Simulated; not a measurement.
Relaxed-ion elastic tensor of NiO (nearly rock salt, R-3m) in GPa (Voigt order), the unnamed program at the r²SCAN level (PAW); density 6.87 g/cm³, 9.03 Å³ per atom.

```tsv
	1	2	3	4	5	6
1	347	146	161	26.2	0.0	0.0
2	146	347	161	-26.2	0.0	0.0
3	161	161	320	0.0	0.0	0.0
4	26.2	-26.2	0.0	118	0.0	0.0
5	0.0	0.0	0.0	0.0	118	26.2
6	0.0	0.0	0.0	0.0	26.2	101
```

Q: Is the crystal mechanically stable?

A: Yes: the smallest eigenvalue of C is 81.9 GPa.

Q: Work out the Voigt, Reuss and Hill averages.

A: K_V = 217, K_R = 217, K_H = 217; G_V = 104, G_R = 97.5, G_H = 101 GPa.

Q: Give Young's modulus, Poisson's ratio, Pugh's ratio and the universal anisotropy index.

A: E = 9KG/(3K + G) = 262 GPa; ν = 0.30; K/G = 2.15 (ductile by the Pugh limit of 1.75); A_U = 5G_V/G_R + K_V/K_R − 6 = 0.33.

Q: Estimate the sound speeds and the Debye temperature.

A: v_l = √((K + 4G/3)/ρ) = 7150 m/s, v_t = √(G/ρ) = 3830 m/s, mean 4280 m/s; Θ = (h/k)(3n/4πV)^(1/3) v_m = 611 K.

The cell lies within 0.08 Å of space group Fm-3m (rock salt), so the lower symmetry may be a remainder of the relaxation or due to the spin order. Symmetry was held in the r²SCAN relaxation, as lowered by the spin order. Magnetic state: antiferromagnetic, chosen from 3 collinear starts compared on coarse meshes (ties went to the first, and starts can fall back to one state), not a proven ground state. Textbook magnetic order: antiferromagnetic. Other orbital occupations within this spin state were not tried. No Hubbard U is applied.

Potentials: the earlier of the program's two PAW sets. The files were generated under PBE; for other functionals the program regenerates the frozen cores, and for LDA and PBEsol the local potential too.
